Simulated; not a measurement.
### Question
Name crystals whose computed values (PBEsol in a plane-wave PAW code) fall in these windows: B₀ by P(V) fit (GPa) 72 to 91; electron conductivity mass (mₑ) 0.15 to 0.19; gap (eV) 1.9 to 2.5.

### Answer


| crystal | B₀ by P(V) fit (GPa) | electron conductivity mass (mₑ) | gap (eV) |
|---|---|---|---|
| ZnS, R3m (Pearson symbol hR6) | 78.6 | 0.17 | 2.13 |
| ZnS, zinc blende | 78.9 | 0.17 | 2.09 |
| ZnS, P6_3mc (Pearson symbol hP40) | 78.9 | 0.17 | 2.09 |
Others may fit too.

Not the usual ambient phase: ZnS, R3m (Pearson symbol hR6); ZnS, P6_3mc (Pearson symbol hP40). All cells were relaxed under the symmetry of their starts (and spin orders); stability against distortions was not tested throughout.

Potentials: the later of the program's two PAW sets.
